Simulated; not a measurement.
BaMg2P2:
```xyz
5
Lattice="4.3680 0.0000 0.0000 -2.1840 3.7828 0.0000 0.0000 0.0000 7.6061" Properties=species:S:1:pos:R:3 pbc="T T T"
Ba     0.0000     0.0000     0.0000
Mg     2.1840     1.2609     2.8716
Mg     0.0000     2.5219     4.7346
P      2.1840     1.2609     5.4954
P      0.0000     2.5219     2.1107
```

Relaxed with r²SCAN. Independent-particle spectrum: no excitons, no local fields, no scissors shift; 0.1 eV broadening; ε₁ of the summed bands alone.

### Question
Tabulate the dielectric function from DFT-r²SCAN with PAW potentials.

### Answer


```
E (eV)  ε₁ xx  ε₂ xx  ε₁ zz  ε₂ zz
------  -----  -----  -----  -----
0.0      7.46   0.00   7.81   0.00
0.5      7.56   0.00   7.92   0.00
1.0      7.90   0.00   8.28   0.00
1.5      8.63   0.00   9.07   0.00
2.0     11.02   0.16  11.34   0.07
2.5     10.26   3.39  12.61   4.56
3.0     10.12   5.82   8.69   7.51
3.5      7.18   7.62   6.53   7.20
4.0      7.80   7.84   8.00   5.94
4.5      8.44  10.87  10.09  10.59
5.0      4.39  12.58   6.71  14.32
5.5     -2.12  11.77  -2.52  15.45
6.0     -3.08   7.68  -5.18   9.87
6.5     -3.50   5.66  -5.33   5.87
7.0     -2.80   3.97  -4.10   3.55
7.5     -2.31   3.27  -3.15   2.37
8.0     -1.96   2.67  -2.09   1.67
8.5     -1.69   2.03  -1.53   1.81
9.0     -1.32   1.69  -1.28   1.38
9.5     -1.06   1.47  -1.02   1.31
10.0    -0.71   1.18  -0.82   1.07
10.5    -0.67   1.24  -0.71   1.09
11.0    -0.61   1.00  -0.53   0.93
11.5    -0.40   0.79  -0.48   0.69
12.0    -0.29   0.74  -0.17   0.60
```

### Question
From ε at 2.4 eV (xx: 10.19 + 3.66i), find n, k, the normal reflectivity and the absorption coefficient.

### Answer
n = 3.24, k = 0.565, R = 29 %, α = 2kE/ħc = 140000 cm⁻¹.

With all bands, ε∞ without local fields is 7.49 (xx = yy), 7.84 (zz).

Space group P-3m1. The workflow started from a Materials Project entry (that database holds measured and hypothetical structures alike); the Crystallography Open Database copy checked does not list it. Its standing as an ambient phase is unchecked. The cell was relaxed with r²SCAN under the symmetry of its start; whether a distortion lowers the energy is not shown. Scalar-relativistic: spin–orbit coupling is off unless named, which matters more the heavier the elements.

Potentials: the later of the program's two PAW sets.
